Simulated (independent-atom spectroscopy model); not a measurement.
## Microprobe k-ratios of AsPtS

Material: AsPtS, density 9.204 g/cm³ (from a DFT-relaxed cell). k-ratios are calculated against notional pure-element standards by Monte Carlo with 8000 tracks; absorption is included, secondary fluorescence is not, and H to Be give no line.

Beam 5 keV at normal incidence, take-off angle 52.5°.

```tsv
line	mass share (%)	k-ratio	k / mass fraction	escaping fraction	mean depth (nm)
As Lα	24.8	0.270	1.09	0.92	34
Pt Mα	64.6	0.542	0.84	0.95	29
S Kα	10.6	0.149	1.40	0.94	27
```

Run: 1.1 s of CPU time on 1 thread of Intel(R) Xeon(R) Processor @ 2.60GHz (shared host), peak memory 0.87 GiB. The time includes the standards where they had not yet been cached.
